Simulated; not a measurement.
Relaxed candidate structures of Ga:

A. Ia-3 (No. 206), cI16, AFLOW prototype A_cI16_206_c (as in Si); a = 7.007 Å, b = 7.007 Å, c = 7.007 Å, α = 90.00°, β = 90.00°, γ = 90.00°; Ga 16c (0.129, 0.129, 0.129)

B. I4/mmm (No. 139), tI8; a = 6.484 Å, b = 6.484 Å, c = 4.531 Å, α = 90.00°, β = 90.00°, γ = 90.00°; Ga 8h (0.199, 0.199, 0.000)

C. Cmce (No. 64), oS8, AFLOW prototype A_oC8_64_f (A11, as in Ga); a = 4.4801 Å, b = 7.5947 Å, c = 4.5193 Å, α = 90.00°, β = 90.00°, γ = 90.00°; Ga 8f (0.000, 0.344, 0.085)

D. R-3m, hexagonal axes (No. 166), hR1; a = b = 3.386 Å, c = 5.587 Å, α = β = 90.00°, γ = 120.00°; Ga 3a (0.000, 0.000, 0.000)

E. P6₃/mmc (No. 194), hP4, AFLOW prototype A_hP4_194_ac (A3', as in La); a = 2.9400 Å, b = 2.9400 Å, c = 9.5610 Å, α = 90.00°, β = 90.00°, γ = 120.00°; Ga 2a (0.000, 0.000, 0.000); Ga 2c (0.333, 0.667, 0.250)

Problem. Put the candidates in order of energy per atom, lowest first, for r2SCAN (plane waves to 500 eV, PAW, scalar-relativistic).

Solution. C (reference, the lowest among the structures calculated here), D (+0.09 eV/atom), E (+0.15 eV/atom), A (+0.27 eV/atom), B (+0.29 eV/atom)

3 runs with a doubtful electronic state, a coarser numerical grid, an end not at rest or a source that can't be used are left out. Each run could gain symmetry but not lose that of its start, so entries can be saddle points. C is the structure of α-gallium, the stable phase at ambient pressure. The others are generated cells that were not matched to a known phase here. Energies are at zero temperature and pressure, without zero-point motion. No spin polarisation in the result.
